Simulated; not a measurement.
A 4-atom cell of KLuO2 (R-3m) from a materials database, relaxed with r2SCAN, was run under altered settings. All numbers are computed, without spin polarisation but where a row says otherwise.

```xyz
4
Lattice="1.6857 0.9733 6.1786 -1.6857 0.9733 6.1786 0.0000 -1.9465 6.1786" Properties=species:S:1:pos:R:3 pbc="T T T"
K     0.0000    0.0000    0.0000
Lu    0.0000    0.0000    9.2680
O     0.0000    0.0000    4.2280
O     0.0000    0.0000   14.3079
```

The base run's other keys:
```yaml
kpoints:
  mp_grid: { grid: [4, 4, 4] }
hamiltonian:
  xc: hse06
scf:
  occupations: { method: fixed }
  n_extra_bands: 5
```

It takes 18 iterations with 1209 plane waves at 420 eV and 13 k points, and leaves a mean stress of +1.19 GPa. The gap over this mesh is 5.455 eV. It ran on 4 threads of Arm Neoverse N1, with other jobs on the host.

Outcomes, with energy and stress as changes against the base:

| setting | outcome | ΔF (meV/atom) | Δ mean stress (GPa) | gap on the mesh (eV) | iterations | wall time |
| --- | --- | --- | --- | --- | --- | --- |
| PBE hybrid, exx coeff 1.0, omega 0.1 1/Å | converged | – | -6.3 | 12.188 | 23 | 36 s |
| PBE hybrid, exx coeff 0.15, omega 0.2078 1/Å | converged | – | +0.8 | 4.774 | 14 | 26 s |
| PBE hybrid, exx coeff 0.5, unscreened | converged | – | -2.1 | 8.641 | 23 | 32 s |
| basis.ecutwfc: 250 | converged, warned | +1111 | -2.0 | 5.497 | 19 | 17 s |

A dash marks a value that wasn't obtained or can't be compared. Stress is positive in compression. The base took 29 s.

- PBE hybrid, exx coeff 1.0, omega 0.1 1/Å. That is 100 % exact exchange, screened with ω = 0.1 1/Å, against HSE06's 25 % screened at 0.208 1/Å. The mean stress moves by -6.3 GPa and the gap on the mesh by +6.732 eV (to 12.188). Totals of different functionals aren't comparable. The program warns that on this mesh the truncation of the exchange isn't bounded, so part of the change can be an error of the mesh.
- PBE hybrid, exx coeff 0.15, omega 0.2078 1/Å. That is 15 % exact exchange, screened with ω = 0.2078 1/Å, against HSE06's 25 % screened at 0.208 1/Å. The mean stress moves by +0.8 GPa and the gap on the mesh by -0.681 eV (to 4.774). Totals of different functionals aren't comparable.
- PBE hybrid, exx coeff 0.5, unscreened. That is 50 % exact exchange, at all ranges, against HSE06's 25 % screened at 0.208 1/Å. The mean stress moves by -2.1 GPa and the gap on the mesh by +3.186 eV (to 8.641). Totals of different functionals aren't comparable.
- basis.ecutwfc: 250. 561 plane waves in place of 1209. The free energy moves by +1111 meV an atom, the mean stress by -2.0 GPa and the gap on the mesh by +0.042 eV (to 5.497). The basis is too small: these are errors of the cutoff. Warned: cutoff below recommended.

The runs are scalar-relativistic, without spin-orbit coupling.

The stress of a hybrid is loosely converged in these runs.

The meshes of the hybrids are coarse, so their gaps aren't converged to the digits shown.
